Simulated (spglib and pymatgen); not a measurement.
# Zn(GaS2)2: a form to analyse

An unreduced description of a crystal follows.

```yaml
crystal:
  lattice:
    - [0.00000, 5.30900, -10.41547]
    - [-2.65450, 7.96350, -5.20773]
    - [0.00000, 0.00000, 10.41547]
  atoms:
    - { symbol: Ga, position: [0.46331, 0.83400, 0.70683] }
    - { symbol: Ga, position: [0.96331, 0.83400, 0.95683] }
    - { symbol: S, position: [0.97413, 0.33286, 0.83698] }
    - { symbol: S, position: [0.49007, 0.31578, 0.10458] }
    - { symbol: S, position: [0.95249, 0.33514, 0.31648] }
    - { symbol: S, position: [0.43655, 0.35222, 0.56928] }
    - { symbol: Zn, position: [0.46331, 0.83400, 0.20683] }
```

Task: What is the symmetry of this crystal? Give space group, standard cell and sites.

Result: Tetragonal, point group -4, Pearson symbol tI14; the primitive cell holds 7 atoms. Sites, in one of the equivalent choices of origin:

Space group I-4 (No. 82); a = b = 5.3090 Å, c = 10.4155 Å, α = β = γ = 90.00°

```csv
atom,site,symmetry,x,y,z
Zn,2d,-4..,0.5000,0.0000,0.2500
Ga,2a,-4..,0.0000,0.0000,0.0000
Ga,2c,-4..,0.0000,0.5000,0.2500
S,8g,1,0.2506,0.2591,0.1199
```

Structure: Materials Project mp-5350, relaxed with DFT. Analysis: spglib and pymatgen, 0.01 Å.
